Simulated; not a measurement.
# B₀ against volume per atom: a fit and a prediction

The table holds volume per atom and B₀ of 8 crystals, one entry left out.

Computed with a plane-wave PAW program. B₀: r²SCAN, Birch–Murnaghan fit of energy against volume; volume per atom: r²SCAN, relaxed cell. The D4 dispersion term is added in values of the rows fcc Ti.

Runs started from generated or typed cells of the structure named: fcc Ca; fcc Au; TiN; bcc Li; fcc Al; fcc Pb. No claim is made that these are known or stable phases: Mo5Ge3 (I4/mcm, tI32); fcc Ti. Over 15 meV/atom above the lowest phase of their formula at hand: fcc Ti (89 meV/atom, r²SCAN+D4). Spin–orbit coupling is left out unless named.

```
crystal                V (Å³/atom)  B₀ (GPa)
---------------------  -----------  --------
fcc Ca                       43.12      17.9
fcc Au                       17.53       153
Mo5Ge3 (I4/mcm, tI32)        15.02       228
TiN (rock salt)               9.48       296
bcc Li                       21.02       ___
fcc Al                       15.90      91.7
fcc Ti                       17.27       112
fcc Pb                       31.17      44.0
```

Q: Fit ln(B₀) = c + k × ln(volume per atom) by least squares to the 7 complete rows, with the units of the table, and predict the withheld value.

A: Logarithms (x, y): fcc Ca (3.764, 2.885); fcc Au (2.864, 5.030); Mo5Ge3 (I4/mcm, tI32) (2.709, 5.429); TiN (2.249, 5.690); fcc Al (2.766, 4.519); fcc Ti (2.849, 4.718); fcc Pb (3.439, 3.784). Means: x̄ = 2.949, ȳ = 4.579. Sums of products about the means: Sxx = 1.503, Sxy = −2.793. Slope k = −2.793/1.503 = −1.86; intercept c = 4.579 − (−1.86) × 2.949 = 10.064; r² = 0.91. For bcc Li, x = 3.045, so y = 10.064 + (−1.86) × 3.045 = 4.4 and B₀ = e^(4.4) = 81.5 GPa.

The calculation gives 13.1 GPa, a factor of 6.22 below the estimate. The fitted rows scatter by a factor of 1.37 (standard error of the fit), so this miss is over twice the scatter, in the logarithm; the row farthest from the line is Mo5Ge3 (I4/mcm, tI32). The usual reason for the trend: a modulus is an energy per volume, so compact lattices are stiff. The line is a summary of these rows, no law.

Where several phases of a formula are at hand, those over 0.1 eV/atom above the lowest were not drawn (by r²SCAN where it compared them, else by the largest value; a layered or molecular lowest phase counts only with a dispersion term); other phases could lie lower still. The rows are a sample with a lean to familiar crystals, kept because the fitted rows follow a line with r² over 0.75 in the expected sense, which many samples do not; the withheld row is never an end of the range of volumes, though here its B₀ is the lowest of all. Limits of the draw: no layered crystals, B₀′ of 2 to 8; no unfamiliar magnets, and cubic perovskites only if shown or known to be stable. As a rule kept out of such tables: 4f compounds, open-shell compounds run without a Hubbard term, cells found unstable in the tests at hand, cells close to a higher symmetry, and runs set to a pressure or over 12 % in volume from the crystal's fullest run.
